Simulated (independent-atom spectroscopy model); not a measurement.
Simulated: specular X-ray reflectivity by Parratt recursion with Névot-Croce roughness and Henke factors; no beam divergence or background; θ is the grazing angle of incidence, not 2θ. Photon energy 8047.8 eV (λ = 1.5406 Å).

Problem. A film of In₂O₃ lies on GaAs (density 5.32 g/cm³, roughness 0.47 nm). What thickness, density and surface roughness give this curve?

```tsv
θ (°)	log₁₀ R
0.1	-0.02
0.15	-0.03
0.2	-0.05
0.25	-0.07
0.3	-0.14
0.35	-0.46
0.4	-0.79
0.45	-1.19
0.5	-1.63
0.55	-2.00
0.6	-2.13
0.65	-2.14
0.7	-2.19
0.75	-2.30
0.8	-2.48
0.85	-2.71
0.9	-2.94
0.95	-3.07
1	-3.08
1.05	-3.06
1.1	-3.07
1.15	-3.14
1.2	-3.27
1.25	-3.44
1.3	-3.61
1.35	-3.71
1.4	-3.72
1.45	-3.70
1.5	-3.69
1.55	-3.73
1.6	-3.81
1.65	-3.93
1.7	-4.07
1.75	-4.17
1.8	-4.20
1.85	-4.19
1.9	-4.18
1.95	-4.19
2	-4.25
2.05	-4.33
2.1	-4.44
2.15	-4.53
2.2	-4.58
2.25	-4.59
2.3	-4.58
2.35	-4.59
2.4	-4.63
2.45	-4.68
2.5	-4.76
2.55	-4.84
2.6	-4.89
2.65	-4.92
2.7	-4.93
2.75	-4.94
2.8	-4.96
2.85	-5.00
2.9	-5.06
2.95	-5.12
3	-5.17
3.05	-5.21
```

Solution. The curve was made with thickness 10.3 nm, density 6.47 g/cm³ and roughness 0.16 nm. In a fit the fringe spacing fixes the thickness, the fringe contrast, and the critical angle where the film's is the higher one, the density, and the decay at high angle the roughness. Three successive clear minima on this grid, from 1° to 1.8°, give λ/(2Δsin θ) ≈ 11 nm without a refraction correction.
